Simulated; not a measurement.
**AcHg2 in the AlB2-type structure**

Computed with an electronic-structure code (plane waves, PAW, 600 eV cutoff): PBEsol, scalar-relativistic, no spin polarisation, 8×8×10 k-mesh, Gaussian smearing of 0.05 eV; PAW files: the program's generated set soft_2.

```xyz
3
Lattice="5.0465 0.0000 0.0000 -2.5232 4.3704 0.0000 0.0000 0.0000 3.7421" Properties=species:S:1:pos:R:3 pbc="T T T"
Ac    0.0000    0.0000    0.0000
Hg    0.0000    2.9136    1.8710
Hg    2.5232    1.4568    1.8710
```

The structure was built from a prototype; whether the compound forms in it isn't claimed.

The cell above was scaled in volume, and shape and atoms were relaxed at each volume within its symmetry. Energies are counted from the cell above.

The cell is relaxed to zero pressure at this level.

```csv
V (Å³/atom),ΔE (meV/atom),P from the stress (GPa)
26.410,9.01,2.62
26.960,2.31,1.30
27.510,0.00,0.08
28.061,1.59,-0.98
28.611,6.56,-1.91
```

Do the energies and the pressures agree? Compare −ΔE/ΔV between neighbouring points (1 meV/Å³ = 0.1602 GPa) with the mean of their pressures.

```csv
interval (Å³/atom),−ΔE/ΔV (GPa),mean P (GPa)
26.41 to 26.96,2.0,2.0
26.96 to 27.51,0.7,0.7
27.51 to 28.06,-0.5,-0.4
28.06 to 28.61,-1.4,-1.4
```
They differ by 0.02 GPa at most.

What do the two routes give for V0, B0 and B0′?

A third-order Birch–Murnaghan fit of the energies: V0 = 27.55 Å³/atom, B0 = 56 GPa, B0′ = 5.5. A polynomial of P in ln V, with B = −dP/d ln V at P = 0: V0 = 27.55 Å³/atom, B0 = 57 GPa, B0′ = 5.0. B0′ isn't converged to its last digit.

B0·V0 = 55.9 GPa × 27.55 Å³ = 9.61 eV/atom sets the scale: near the minimum ΔE ≈ ½ B0 V0 x², with x = V/V0 − 1, and a pressure of 0.6 GPa squeezes the volume by about 1 %. At the ends of the curve: x = −4.1 % predicts 8.2 meV/atom and the run gives 9.0; x = +3.9 % predicts 7.1 meV/atom and the run gives 6.6. Compression costs more and expansion less than the parabola says, since the crystal stiffens as it shrinks; B0′ measures that.

No spin–orbit coupling, a notable omission for heavy elements. The run is a metal.

Wall times with 3 atoms in the input, where recorded: PBEsol fixed-volume relaxation (4 runs), 16 to 17 s each; PBEsol single point, 21 s. They ran on 4 threads (processor not recorded). The times give a sense of scale, and aren't a controlled comparison. The program was a development build.
